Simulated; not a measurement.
Input file for the program:

Input:
```yaml
crystal:
  lattice:
    - [0.0, 2.8526905973, 2.8526905973]
    - [2.8526905973, 0.0, 2.8526905973]
    - [2.8526905973, 2.8526905973, 0.0]
  atoms:
    - { symbol: Li, position: [0.75, 0.75, 0.75] }
    - { symbol: Li, position: [0.25, 0.25, 0.25] }
    - { symbol: S, position: [0.0, 0.0, 0.0] }
kpoints:
  mp_grid: { grid: [8, 8, 8] }
  band_path:
    path:
      - [[0.0, 0.0, 0.0], [0.5, 0.0, 0.5], [0.625, 0.25, 0.625]]  # Γ-X-U
      - [[0.375, 0.375, 0.75], [0.0, 0.0, 0.0], [0.5, 0.5, 0.5], [0.5, 0.25, 0.75], [0.5, 0.0, 0.5]]  # K-Γ-L-W-X
      - [VBM, CBM]
    npoints: 18
basis: { xc_grid: 2 }
hamiltonian:
  xc: pbe
  pseudopotentials: { kind: paw }
scf:
  n_extra_bands: 8
  convergence: { dr2_threshold: 0.0000000001 }
  occupations: { method: fixed }
checkpoint: { write: static.run }
output:
  forces: true
  stress: true
  eigenvalues: true
  cutoff_correction: 700 eV
  dos:
    e_range: [-15.0, 12.0]
    de: 0.05
    nscf_kmesh: { grid: [13, 13, 13] }
    projected: { site_lists: { cell: [Li, S] } }
```

Output (shortened):

```
Pseudopotential: Li, paw, valence charge 3
Pseudopotential: S, paw, valence charge 6
Functional definition: PBE
Crystal: 3 atoms, lattice volume = 46.430 Å³
Basis set: ecut = 420 eV, 893 PW (Γ), exchange–correlation on 54×54×54 points (8 copies of the dense FFT grid, shifted against one another)
Bands: 14, of which v1, the nominal top of the filled ones, is band 6 counted from 1 (5 counted from 0)
Symmetry: 48 space group operations
Space group: Fm-3m (ITA 225), of the structure as read, at distance tolerance 3.6e-5 Å
k-points: 29 of 512
SCF iter   1: F=—  HF=-1315.506684 eV  |F-HF|=—  |Δ(HF+E_count)|=         —  Δρ=3.93e-4  dr2=8.25e-5  ethr=1.77e-3  ⟨swp⟩=4.1  Hψ=2054  notcnv=0  defer=130
preconditioner: auto → none
SCF iter   2: F=—  HF=-1315.506286 eV  |F-HF|=—  |Δ(HF+E_count)|=   3.98e-4  Δρ=3.94e-4  dr2=1.17e-4  ethr=6.87e-7  ⟨swp⟩=2.0  Hψ=817  notcnv=0  defer=168
SCF iter   3: F=—  HF=-1315.506267 eV  |F-HF|=—  |Δ(HF+E_count)|=   1.97e-5  Δρ=1.86e-4  dr2=2.40e-5  ethr=6.87e-7  ⟨swp⟩=2.0  Hψ=419  notcnv=0  defer=109
SCF iter   4: F=—  HF=-1315.506281 eV  |F-HF|=—  |Δ(HF+E_count)|=   1.44e-5  Δρ=8.05e-5  dr2=4.86e-6  ethr=2.00e-7  ⟨swp⟩=2.0  Hψ=457  notcnv=0  defer=85
SCF iter   5: F=—  HF=-1315.506280 eV  |F-HF|=—  |Δ(HF+E_count)|=   6.84e-7  Δρ=3.67e-5  dr2=1.01e-6  ethr=4.05e-8  ⟨swp⟩=1.3  Hψ=356  notcnv=0  defer=82
SCF iter   6: F=—  HF=-1315.506279 eV  |F-HF|=—  |Δ(HF+E_count)|=   8.48e-7  Δρ=1.34e-5  dr2=1.32e-7  ethr=8.38e-9  ⟨swp⟩=1.9  Hψ=418  notcnv=0  defer=82
SCF iter   7: F=—  HF=-1315.506279 eV  |F-HF|=—  |Δ(HF+E_count)|=   4.01e-8  Δρ=3.61e-6  dr2=9.69e-9  ethr=1.10e-9  ⟨swp⟩=2.0  Hψ=424  notcnv=0  defer=82
SCF iter   8: F=—  HF=-1315.506279 eV  |F-HF|=—  |Δ(HF+E_count)|=   3.14e-9  Δρ=7.83e-7  dr2=4.58e-10  ethr=8.07e-11  ⟨swp⟩=2.1  Hψ=406  notcnv=0  defer=82
SCF iter   9: F=-1315.506279 eV  HF=-1315.506279 eV  |F-HF|=1.07e-11  |Δ(HF+E_count)|=  1.52e-10  Δρ=1.35e-7  dr2=1.37e-11  ethr=1.00e-12  ⟨swp⟩=8.5  Hψ=1899  notcnv=0
SCF 1 converged in 9 iterations: F = -1315.506279 eV  dr2 = 1.37e-11
NSCF: frozen V_eff on 16 k-points
NSCF: frozen V_eff on 16 k-points
NSCF: frozen V_eff on 16 k-points
NSCF: frozen V_eff on 5 k-points
NSCF: frozen V_eff on 5 k-points
NSCF: frozen V_eff on 11 k-points
NSCF: frozen V_eff on 9 k-points
NSCF: frozen V_eff on 5 k-points
NSCF: frozen V_eff on 9 k-points
NSCF: frozen V_eff on 4 k-points
NSCF: frozen V_eff on 6 k-points
NSCF: frozen V_eff on 4 k-points
NSCF: frozen V_eff on 6 k-points
NSCF: frozen V_eff on 4 k-points
NSCF: frozen V_eff on 129 k-points
NSCF: frozen V_eff on 84 k-points
SCF converged after 9 iterations
Free energy (F): -1315.506279 eV
Harris-Foulkes:  -1315.506279 eV  (|F-HF|=1.07e-11)
Internal energy: -1315.506279 eV  (E = F + TS)
E sigma→0 (E₀):  -1315.506279 eV
Estimated correction to a cutoff of 700 eV: -0.000607 eV
Fermi energy:    2.312449 eV
--- Per-component energies (eV) ---
  E_band       = -178.161223
  E_kinetic    = 152.612272
  E_local      = -369.630303  (includes V_loc(G=0)·N_el)
  E_nonlocal   = -38.085843
  E_hartree    = 112.319935
  E_xc         = -120.179452
  E_vxc        = -117.197061  (∫ρ·V_xc dr)
  E_paw        = -642.493252  (= ΣΔE_a)
  E_vpaw       = -30.500168  (= ΣTr[D̂ρ^β])
  E_aug_tail   = 0.000050  (compensation charges beyond the density's cutoff)
  E_ewald      = -410.049686
  E_smearing   =  0.000000  (= −TS)
  E_closure    = 0.000000  (closes the sum)
  Σ components = -1315.506279   (vs F -1315.506279, Δ=0.00e0)
  [band-id]    e_kinetic+e_local+e_nonlocal+2·e_hartree+e_vxc+e_vpaw+e_augmentation_tail = -178.161184   (vs E_band -178.161223, Δ=3.89e-5)
--- Forces (eV/Å), atoms counted from 1 ---
  atom   1  Li     0.00000000     0.00000000     0.00000000
  atom   2  Li     0.00000000     0.00000000     0.00000000
  atom   3  S      0.00000000     0.00000000     0.00000000
  max |Σ_I F_I| component: 3.24e-17 eV/Å
--- Stress (GPa, compression-positive) ---
        0.007027       0.000000       0.000000
        0.000000       0.007027       0.000000
        0.000000       0.000000       0.007027
  P = ⅓ Tr σ = 0.0070 GPa (0.070 kbar)
--- Band table (eV; the first three rows and the last of 29) ---
  k-point 0: bands = ["-41.8536", "-41.8116", "-8.7015", "2.3124", "2.3124", "2.3124", "6.5586", "8.5297", "8.5297", "8.5297", "13.4101", "13.4101", "14.7266", "14.7266"]
  k-point 1: bands = ["-41.8518", "-41.8131", "-8.6453", "1.7190", "2.2253", "2.2253", "6.9910", "8.7632", "8.7632", "8.8741", "12.4827", "12.4827", "14.8668", "16.2492"]
  k-point 2: bands = ["-41.8470", "-41.8173", "-8.5010", "0.6338", "2.0364", "2.0364", "7.6612", "9.0866", "9.0866", "9.7067", "12.1208", "12.1208", "15.2851", "18.5028"]
  k-point 28: bands = ["-41.8315", "-41.8315", "-8.1357", "0.4950", "0.4950", "0.5678", "7.7816", "9.5865", "11.1538", "11.1538", "14.1984", "14.1984", "14.8295", "16.6601"]
```

Cost: around 8 core-seconds (rough) on shared cores.

Symmetry was held in the PBE relaxation.

Potentials: the later of the program's two PAW sets.

The program is a plane-wave DFT code.
